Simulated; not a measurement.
Input:

Input:
```yaml
crystal:
  lattice:
    - [3.5487400037, 0.0, 0.0]
    - [-1.7743700018, 3.0732989946, 0.0]
    - [0.0, 0.0, 5.59707]
  atoms:
    - { symbol: Pt, position: [0.0, 0.0, 0.0] }
    - { symbol: S, position: [0.6666666667, 0.3333333333, 0.77966] }
    - { symbol: S, position: [0.3333333333, 0.6666666667, 0.22034] }
kpoints:
  mp_grid: { grid: [9, 9, 5] }
hamiltonian:
  xc: r2scan
  pseudopotentials: { kind: paw }
scf:
  occupations: { method: gaussian, width: 0.01 }
relax:
  f_tol: 0.01
  max_steps: 60
  cell: { stress_tol: 0.008 }
output: { eigenvalues: true }
```

Output (shortened):

```
Pseudopotential: Pt, paw, valence charge 18
Pseudopotential: S, paw, valence charge 6
Functional definition: r2SCAN
Crystal: 3 atoms, lattice volume = 61.044 Å³
Basis set: ecut = 500 eV, 1557 PW (Γ), exchange–correlation on 108×108×180 points (64 copies of the dense FFT grid, shifted against one another)
Bands: 19, of which v1, the nominal top of the filled ones, is band 15 counted from 1 (14 counted from 0)
Symmetry: 12 space group operations
Space group: P-3m1 (ITA 164), of the structure as read, at distance tolerance 3.9e-5 Å
k-points: 50 of 405
SCF 1 converged in 7 iterations: F = -14349.770360 eV  dr2 = 6.56e-9
relax step   1: F+E_penalty+E_count = -14349.77035965 eV  Δ(F+E_penalty+E_count) = +0.000e0 eV  max|allowed force component| = 3.033e-3 eV/Å  Δτ_max = 0.0000 Å  P = -0.018 GPa  Ω = 61.044 Å³  (7 SCF iters, dr2 threshold 1.00e-7 eV, accepted)
Crystal: 3 atoms, lattice volume = 61.074 Å³
Basis set: ecut = 500 eV, 1581 PW (Γ), exchange–correlation on 108×108×180 points (64 copies of the dense FFT grid, shifted against one another)
SCF 2 converged in 5 iterations: F = -14349.770362 eV  dr2 = 2.62e-9
relax step   2: F+E_penalty+E_count = -14349.77036240 eV  Δ(F+E_penalty+E_count) = -2.746e-6 eV  max|allowed force component| = 7.760e-4 eV/Å  Δτ_max = 0.0009 Å  P = +0.011 GPa  Ω = 61.074 Å³  energy of the carried Pulay correction = -6.039e-6 eV  (5 SCF …
Crystal: 3 atoms, lattice volume = 61.166 Å³
SCF 3 converged in 6 iterations: F = -14349.770354 eV  dr2 = 9.74e-10
relax step   3: F+E_penalty+E_count = -14349.77035394 eV  Δ(F+E_penalty+E_count) = +8.461e-6 eV  max|allowed force component| = 2.200e-3 eV/Å  Δτ_max = 0.0019 Å  P = +0.021 GPa  Ω = 61.166 Å³  energy of the carried Pulay correction = -2.422e-5 eV  (6 SCF …
Crystal: 3 atoms, lattice volume = 61.216 Å³
SCF 4 converged in 6 iterations: F = -14349.770326 eV  dr2 = 6.91e-11
relax step   4: F+E_penalty+E_count = -14349.77032637 eV  Δ(F+E_penalty+E_count) = +2.757e-5 eV  max|allowed force component| = 1.596e-2 eV/Å  Δτ_max = 0.0004 Å  P = -0.084 GPa  Ω = 61.216 Å³  energy of the carried Pulay correction = -3.427e-5 eV  (6 SCF …
Crystal: 3 atoms, lattice volume = 61.194 Å³
SCF 5 converged in 8 iterations: F = -14349.770350 eV  dr2 = 8.03e-14
relax step   5: F+E_penalty+E_count = -14349.77034955 eV  Δ(F+E_penalty+E_count) = +4.389e-6 eV  max|allowed force component| = 3.660e-5 eV/Å  Δτ_max = 0.0004 Å  P = +0.001 GPa  Ω = 61.194 Å³  energy of the carried Pulay correction = -2.977e-5 eV  (8 SCF iters, accepted)
Crystal: 3 atoms, lattice volume = 61.194 Å³
SCF 6 converged in 6 iterations: F = -14349.770379 eV  dr2 = 1.57e-13
relax step   6: F+E_penalty+E_count = -14349.77037917 eV  Δ(F+E_penalty+E_count) = -2.962e-5 eV  max|allowed force component| = 3.549e-5 eV/Å  Δτ_max = 0.0000 Å  P = +0.001 GPa  Ω = 61.194 Å³  stress off target by 2.45e-3 GPa  SCF on the basis re-selected at …
SCF converged after 6 iterations
Stability not checked: this state was not tested for a lower state beside it, because too few of the mixer's solves of this state at the end of the SCF gave a …
Free energy (F): -14349.770379 eV
Harris-Foulkes:  -14349.770379 eV  (|F-HF|=5.46e-12)
Internal energy: -14349.770379 eV  (E = F + TS)
E sigma→0 (E₀):  -14349.770379 eV
Fermi energy:    9.266889 eV
--- Per-component energies (eV) ---
  E_band       = -391.808261
  E_kinetic    = 848.868143
  E_local      = -3519.168389  (includes V_loc(G=0)·N_el)
  E_nonlocal   = 256.629471
  E_hartree    = 1412.066657
  E_xc         = -433.082307
  E_vxc        = -526.084804  (∫ρ·V_xc dr)
  E_paw        = -10697.867826  (= ΣΔE_a)
  E_vpaw       = -306.731767  (= ΣTr[D̂ρ^β])
  E_aug_tail   = 0.000161  (compensation charges beyond the density's cutoff)
  E_vtau       = 30.545599  (kinetic-family band-sum trace: ∫τ·v_τ [+ j·A + Jᵃ·Aᵃ] dr)
  E_ewald      = -2216.765260
  E_core_change = -0.451028  (= ΣΔE_core)
  E_smearing   =  0.000000  (= −TS)
  E_closure    = 0.000000  (closes the sum)
  Σ components = -14349.770379   (vs F -14349.770379, Δ=0.00e0)
--- Forces (eV/Å), atoms counted from 1 ---
  atom   1  Pt     0.00000000     0.00000000     0.00000000
  atom   2  S      0.00000000     0.00000000     0.00003549
  atom   3  S      0.00000000     0.00000000    -0.00003549
  max |Σ_I F_I| component: 4.63e-18 eV/Å
--- Stress (GPa, compression-positive) ---
        0.000183       0.000000       0.000000
        0.000000       0.000183       0.000000
        0.000000       0.000000       0.002455
  P = ⅓ Tr σ = 0.0009 GPa (0.009 kbar)
--- Band table (eV; the first three rows and the last of 50) ---
  k-point 0: bands = ["-92.5378", "-46.1414", "-46.1414", "-46.0489", "-6.6307", "-4.0685", "2.2605", "2.3277", "2.3277", "5.0630", "5.0630", "6.9584", "7.8767", "7.8767", "8.3927", "11.4639", "11.4639", "14.5405", "14.7029"]
  k-point 1: bands = ["-92.5378", "-46.1414", "-46.1414", "-46.0489", "-6.5840", "-4.1829", "2.3305", "2.3305", "2.4966", "5.0606", "5.0606", "6.8911", "7.8462", "7.8462", "8.0962", "11.5371", "11.5371", "14.5529", "15.2703"]
  k-point 2: bands = ["-92.5378", "-46.1414", "-46.1414", "-46.0489", "-6.5007", "-4.3696", "2.3351", "2.3351", "2.9230", "5.0568", "5.0568", "6.6766", "7.7108", "7.7984", "7.7984", "11.6577", "11.6577", "14.7673", "16.1293"]
  k-point 49: bands = ["-92.5372", "-46.1581", "-46.1581", "-46.0453", "-4.5589", "-4.5589", "2.5986", "2.7038", "2.7038", "4.5684", "4.5684", "5.4595", "5.5765", "7.1811", "7.1811", "10.8263", "10.8263", "15.9226", "17.2780"]
--- Relaxed structure (5 steps of the walk, 4 accepted, 1 SCFs on fresh bases) ---
  F+E_penalty+E_count = -14349.77037917 eV   max|allowed force component| = 3.549e-5 eV/Å   (the final SCF, on the basis selected at the relaxed cell)
  cell:  # Å, volume = 61.1935 Å³
    - [3.5479176028185337, -2.8860780012510482e-11, -1.7661675016521445e-19]
    - [-1.7739588013842726, 3.072586774589269, 3.5323350032053454e-19]
    - [-2.785598022981538e-19, 4.824797305177572e-19, 5.61342135187067]
  atoms:
    - { symbol: Pt, position: [0.0, 0.0, 0.0] }
    - { symbol: S, position: [0.6666666666666666, 0.3333333333333333, 0.7802349631094176] }
    - { symbol: S, position: [0.3333333333333333, 0.6666666666666666, 0.21976503689058255] }
```

Cost: roughly 60 core-seconds on shared cores.

The r²SCAN relaxation kept the symmetry of its start. No spin polarisation was allowed. A crystal of weakly bound layers computed without a dispersion correction: the cell and the soft elastic constants depend strongly on that. Spin–orbit coupling is left out wherever it is not named.

Potentials: the later of the program's two PAW sets.

The program is a plane-wave DFT code.
